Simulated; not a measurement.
With the unnamed program at the PBEsol level (PAW), LaNbN3 in the cubic perovskite structure (Pm-3m) relaxes to a = 4.063 Å. La has 12 nearest neighbours from 2.87 Å (cuboctahedral); Nb has 6 nearest neighbours from 2.03 Å (octahedral). Its formation energy from the elements is -98 kJ/mol-atom, with no fitted shifts.

Electronic character: metallic (no gap). Gap from PBEsol with spin–orbit coupling: none (metallic). The magnetic state found is non-magnetic (starting moments vanished).

The bulk modulus is 207 GPa. The relaxed-ion elastic constants in GPa are C11 = 415, C12 = 106, C44 = 72.4. The elastic constants imply a Debye temperature near 533 K. The highest mode at Γ lies at 624 cm⁻¹.

The start of the workflow was typed in or built on a structure type; neither database checked (COD, Materials Project) lists it. Whether it is the stable phase at ambient conditions was not checked. The cell was relaxed with PBEsol under the symmetry of its start. At this level the phase is dynamically unstable (imaginary phonons). The workflow began spin-polarised and lost its moments. As this level gives no gap, shear constants depend on the k-mesh and smearing (Fermi–Dirac, 0.1 eV here). As this level gives no gap, phonon frequencies hold no LO–TO term and depend on the k-mesh and smearing (Fermi–Dirac, 0.1 eV here). The references are the lowest solids computed at this level, not always the standard phases (solids in place of the gases). Spin–orbit coupling is left out wherever it is not named.

Potentials: the later of the program's two PAW sets.
